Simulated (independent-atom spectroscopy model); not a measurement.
Simulated ion backscattering from a thin film (Rutherford cross sections with L'Ecuyer screening, mean atomic weights, no energy loss or resonances); ideal resolution, and atoms about as light as the ion give no peak. Conditions: 2.3 MeV ⁴He ions, scattering angle 150°.

Q: Every element of the compound shows at least one peak. Which elements are present, and in what ratio?

```
energy (keV)  relative intensity
         885                16.2
        1346                 7.6
        1752               100.0
```

In this model the signal per atom, relative to the largest, is 0.0925 for the peak at 885, 0.306 for the peak at 1346, 1.00 for the peak at 1752.

A: Mn₄SiO₇. Assignments: 885 O, 1346 Si, 1752 Mn. Intensity over signal per atom gives O 16.2/0.0925 ≈ 180, Si 7.6/0.306 ≈ 25, Mn 100.0/1.00 ≈ 100, in the ratio 7 : 1 : 4.
